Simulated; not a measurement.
## CdCCl₃: reading a single point

```
CELL_PARAMETERS angstrom
2.57894 -5.87499 -0.00001
2.57894 -2.37145 -5.37510
5.40233 2.37145 5.37510
ATOMIC_POSITIONS crystal
Cd 0.00000 0.00000 0.00000
Cd 0.50000 0.00000 0.50000
C 0.75000 0.50000 0.75000
C 0.25000 0.50000 0.25000
Cl 0.25000 0.50000 0.75000
Cl 0.25000 0.00000 0.75000
Cl 0.75000 0.00000 0.75000
Cl 0.75000 0.50000 0.25000
Cl 0.75000 0.00000 0.25000
Cl 0.25000 0.00000 0.25000
```

Single point with PBE, no spin polarisation. Cutoff 420 eV, PAW datasets, 7×7×7 Γ-centred k mesh, fermi-dirac filling (width 0.1 eV).

**Question.** Describe some of the short contacts.

**Answer.** Cd–Cl at 2.56 Å: least valence density 0.34 e/Å³ and ELF 0.14 there. C–Cl at 3.21 Å: least valence density 0.07 e/Å³ and ELF 0.09 there. Both are smooth PAW fields, read partly inside the augmentation spheres.

**Question.** Is the cell too large or too small?

**Answer.** The pressure is 2.1 GPa (compression positive), so with the atoms held at these fractions the cell would first expand. The principal stresses 1.3, 2.5, 2.5 GPa differ, so its shape would change too.

**Question.** Is it stable against the elements?

**Answer.** 1.09 eV an atom against the elements' usual phases (free molecules for gases, crystals otherwise, with no correction for O₂ or N₂), so at this geometry it isn't bound against them. Relaxing would lower it.

**Question.** What happens at the Fermi level?

**Answer.** It is a metal, with about 14 states/eV a cell as the mean within 0.25 eV of the Fermi level, mostly C p (84 %) and Cl p (15 %).

Origin: a known structure type with other elements, at an estimated volume, so it need not be a known compound. Caveats: many states at the Fermi level without spin polarisation, so a magnetic state may lie lower.

Timing: the run behind this (10 atoms in its input) took 1.7 min on one thread (processor not recorded). The program was a development build.
